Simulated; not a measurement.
**Electric field gradients in MgZrO3**

All numbers below come from DFT PBE, scalar-relativistic, plane waves, PAW. Cutoff 420 eV, 8×8×8 k-points (Γ-centred), fixed occupations. No spin polarisation.

Equilibrium structure at this level:
```
CELL_PARAMETERS angstrom
4.10581 0.00000 0.00000
0.00000 4.10581 0.00000
0.00000 0.00000 4.10581
ATOMIC_POSITIONS crystal
Mg 0.50000 0.50000 0.50000
Zr 0.00000 0.00000 0.00000
O 0.50000 0.00000 0.00000
O 0.00000 0.50000 0.00000
O 0.00000 0.00000 0.50000
```

The cell was built by swapping an element in a database structure (itself possibly hypothetical) and relaxing; it need not be the stable form of this composition. Spin–orbit coupling is left out, which matters for gradients at heavy nuclei.

Question: Give V_zz (10²¹ V/m²) and the asymmetry η at each distinct site.

Answer:
```csv
atom,V_zz,η
Mg (atom 1),0.000,zero by symmetry
Zr (atom 2),0.000,zero by symmetry
O (atom 3),-4.16,0.00
```

Symmetry holds off the tilts and polar distortions that many cubic perovskites undergo.

Run time: the run behind this (5 atoms in its input, 2 SCF iterations) took 4.2 s (wall time) on one thread (processor not recorded). The program was a development build.
